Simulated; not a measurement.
A cold calorimeter or bolometer resolves small energies when its absorber holds little heat, and in an insulator that falls as (T/Θ)³.

The reference row is Si. A cube of 1 mm edge at 2 K; all rows have a gap at this level.

Computed with a plane-wave PAW program. Debye temperature: r²SCAN, elastic tensor, Hill average; volume per atom, density: r²SCAN, relaxed cell.

Runs started from generated or typed cells of the structure named: PbTe; Si. Not checked to be the ambient phase: CsH (rock salt). Spin–orbit coupling is left out unless named.

| crystal | Debye temperature (K) | V (Å³/atom) | density (g/cm³) |
|---|---|---|---|
| PbTe (rock salt) | 184 | 34.88 | 7.97 |
| Li2S (anti-fluorite) | 608 | 15.35 | 1.66 |
| CsH (rock salt) | 144 | 32.48 | 3.42 |
| Si (diamond type), reference | 659 | 20.17 | 2.31 |
| Li2O (anti-fluorite) | 991 | 7.97 | 2.08 |
| LiNbO3 | 572 | 10.58 | 4.64 |

Working rules: C per volume = 1944 J/(K·mol)(T/Θ)³/(0.6022 V) = 3228 (T/Θ)³/V; thermodynamic noise = √(k_B T² C_total); relative noise = noise/noise_ref.

Work out C, noise and relative noise for LiNbO3.


C = 3228 × (2/572)³/10.58 = 1.304e-5 J/K per cm³; noise: 2 × √(1.3806×10⁻²³ × 1.304e-5 × 0.00100)/1.602×10⁻¹⁹ = 5300 eV; relative noise: 5300/3100 = 1.71.

Rank all rows by relative noise, lowest first.

The same steps for every row:

```csv
crystal,C (J/K per cm³),noise (eV),noise (relative)
PbTe (rock salt),1.188e-4,16000,5.2
Li2S (anti-fluorite),7.485e-6,4013,1.29
CsH (rock salt),2.663e-4,23940,7.7
"Si (diamond type), reference",4.474e-6,3100,1.00
Li2O (anti-fluorite),3.329e-6,2676,0.86
LiNbO3,1.304e-5,5300,1.71
```

By relative noise (lowest first): Li2O (0.86 ± 0.052), Si (1.00 ± 0.060), Li2S (1.29 ± 0.078), LiNbO3 (1.71 ± 0.10), PbTe (5.2 ± 0.31), CsH (rock salt) (7.7 ± 0.46). The ± follows from allowances picked for this note (Debye temperature 4 %, volume per atom 1 %), carried to first order and added in quadrature, each row's own inputs moving alone; ≈ joins neighbours closer than their two ± added in quadrature. On this figure 1 of 5 candidates do clearly better than the reference.

How does Debye temperature go with density in this set, and what is the usual reason?

Debye temperature falls with density in these rows (rank correlation −0.66 over 6 rows). The usual reason: dense absorbers stop radiation well, but heavy atoms slow sound and lower Θ.

Θ comes from averaged elastic constants. Free carriers, two-level defects, nuclear spins and metal films add heat capacity that the Debye law lacks. Where several phases of a formula are at hand, those over 0.1 eV/atom above the lowest were not drawn (by r²SCAN where it compared them, else by the largest value; a layered or molecular lowest phase counts only with a dispersion term); other phases could lie lower still. The rows are a sample and no shortlist: familiar crystals first, some related and some not, whatever their agreement with measurement; tables with many equal figures were not kept. Limits of the draw: computed gap over 1 eV but for Si, Ge and GaAs (without spin–orbit coupling, which makes PbTe's real gap much smaller), no magnets; for moduli and speeds, an anisotropy index under 2.5, no layered crystals; no unfamiliar magnets, and cubic perovskites only if shown or known to be stable. As a rule kept out of such tables: 4f compounds, open-shell compounds run without a Hubbard term, cells found unstable in the tests at hand, cells close to a higher symmetry, and runs set to a pressure or over 12 % in volume from the crystal's fullest run.
